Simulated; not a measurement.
The calculation used DFT PBE, scalar-relativistic, plane waves, PAW. All cells share a 420 eV cutoff and Γ-centred k meshes spaced at most about 0.3 Å⁻¹ (about 0.25 or finer for metals, 2π included). No spin polarisation.

Each guess is relaxed in cell and atoms at zero pressure, on a coarse mesh first where it starts far from rest and then on a converged one. The steps can't lower the symmetry of the start, but it can rise. Energies are static (0 K, no zero-point motion).

Two unrelaxed guesses for NaWN2:

A.

```xyz
4
Lattice="4.0590 0.0000 0.0000 0.0000 4.0590 0.0000 0.0000 0.0000 3.1264" Properties=species:S:1:pos:R:3 pbc="T T T"
Na    2.0295    2.0295    1.5632
W     0.0000    0.0000    0.0000
N     2.0295    0.0000    0.0000
N     0.0000    2.0295    0.0000
```

B.

```xyz
4
Lattice="3.9103 0.0000 0.0000 -1.9552 3.3864 0.0000 0.0000 0.0000 4.1058" Properties=species:S:1:pos:R:3 pbc="T T T"
Na    0.0000    0.0000    2.0529
W     0.0000    0.0000    0.0000
N     0.0000    2.2576    0.0000
N     1.9552    1.1288    0.0000
```

Task: Where do they end, and which end is lower?

Result: A ends lower, by 1.01 eV/atom. A: P4/mmm at 12.9 Å³/atom → P4/mmm at 12.7 Å³/atom; B: P6/mmm at 13.6 Å³/atom → P6/mmm at 17.5 Å³/atom. Counting N atoms around Na and W (those within 1.25 times the shortest such distance or 1.15 times the sum of covalent radii; the shortest distance is added where it is long for a bond), the end of A has Na 8, W 4 and the end of B has Na 12 from 3.7 Å, W 6. End of A. Conventional cell: a = 3.952 Å, c = 3.251 Å. Na is surrounded by 8 N at 2.56 Å, 8 W at 3.23 Å and 2 Na at 3.25 Å; around W lie 4 N at 1.98 Å, 8 Na at 3.23 Å and 2 W at 3.25 Å; around N lie 2 W at 1.98 Å and 4 Na at 2.56 Å. End of B. Conventional cell: a = 3.666 Å, c = 6.013 Å. Around Na lie 2 W at 3.01 Å; W has 6 N at 2.12 Å and 2 Na at 3.01 Å; around N lie 3 N at 2.12 Å and 3 W at 2.12 Å.

Ends held by symmetry can be saddle points. These runs have no spin–orbit coupling, which can matter for W. A magnetic state wasn't ruled out in cells without spin, among them P4/mmm, P6/mmm.
